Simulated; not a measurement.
A starting guess for SiO2:

```xyz
12
Lattice="4.9709 0.0000 0.0000 0.0000 4.9709 0.0000 0.0000 0.0000 6.9278" Properties=species:S:1:pos:R:3 pbc="T T T"
Si     1.4938     1.4938     0.0000
Si     0.9917     3.9792     1.7320
Si     3.4771     3.4771     3.4639
Si     3.9792     0.9917     5.1959
O      1.1890     0.5155     1.2373
O      1.9700     3.6745     2.9693
O      3.7819     4.4554     4.7012
O      3.0009     1.2964     6.4332
O      3.6745     1.9700     3.9585
O      4.4554     3.7819     2.2266
O      1.2964     3.0009     0.4946
O      0.5155     1.1890     5.6905
```

Q: What pressure and largest force component does PBEsol (plane waves, PAW) find here?

A: 5.4 GPa and 0.34 eV/Å.

Q: Cell and atoms are relaxed under the start's symmetry. What changes?

A: The volume grows by 3.6 % and the energy changes by -8 meV/atom; space group P4_12_12. Structure at the end of this first relaxation, on a coarse k-mesh:
```xyz
12
Lattice="5.0297 0.0000 0.0000 0.0000 5.0297 0.0000 0.0000 0.0000 7.0115" Properties=species:S:1:pos:R:3 pbc="T T T"
Si     1.4980     1.4980     0.0000
Si     1.0169     4.0128     1.7529
Si     3.5317     3.5317     3.5058
Si     4.0128     1.0169     5.2587
O      1.2056     0.5099     1.2485
O      2.0049     3.7205     3.0014
O      3.8241     4.5198     4.7543
O      3.0248     1.3092     6.5072
O      3.7205     2.0049     4.0101
O      4.5198     3.8241     2.2572
O      1.3092     3.0248     0.5043
O      0.5099     1.2056     5.7630
```

Symmetry was held in the PBEsol relaxation.

Potentials: the later of the program's two PAW sets.
